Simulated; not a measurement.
Given:

CuI:
```yaml
crystal:
  lattice:
    - [4.16147, 0.00000, 0.00000]
    - [-2.08073, 3.60394, 0.00000]
    - [0.00000, 0.00000, 9.51325]
  atoms:
    - { symbol: Cu, position: [0.49986, 0.00000, 0.33333] }
    - { symbol: Cu, position: [0.00000, 0.49986, 0.66667] }
    - { symbol: Cu, position: [0.50014, 0.50014, 0.00000] }
    - { symbol: I, position: [0.49997, 0.00000, 0.83333] }
    - { symbol: I, position: [0.00000, 0.49997, 0.16667] }
    - { symbol: I, position: [0.50003, 0.50003, 0.50000] }
```

This is the PBEsol-relaxed structure.

Task: All from PBEsol (plane waves, PAW), unless another level is named. Predict the smallest direct gap on the standard path.

Result: 1.15 eV.

Task: Give the hole effective mass.

Result: 0.34, 0.34, 0.61 mₑ (principal values).

Task: Predict the formation energy from the elements (no fitted shifts).

Result: -0.012 eV/atom.

Task: Give the band gap.

Result: 0.65 eV (indirect).

Task: Give the electron effective mass.

Result: 0.12, 0.14, 0.14 mₑ (principal values).

Task: And the weight of the conduction-edge state by species (Voronoi cells)?

Result: Cu 67 %, I 33 %.

Space group P6_422. The start of the workflow was typed in or built on a structure type; neither database checked (COD, Materials Project) lists it. It is not the phase usual at ambient conditions (space group No. 216). The PBEsol relaxation kept the symmetry of its start; its stability against distortions is not shown here. The workflow began spin-polarised and lost its moments. The references are the lowest solids computed at this level, not always the standard phases. Spin–orbit coupling is left out wherever it is not named.

Potentials: the earlier of the program's two PAW sets. The files were generated under PBE; for other functionals the program regenerates the frozen cores, and for LDA and PBEsol the local potential too.
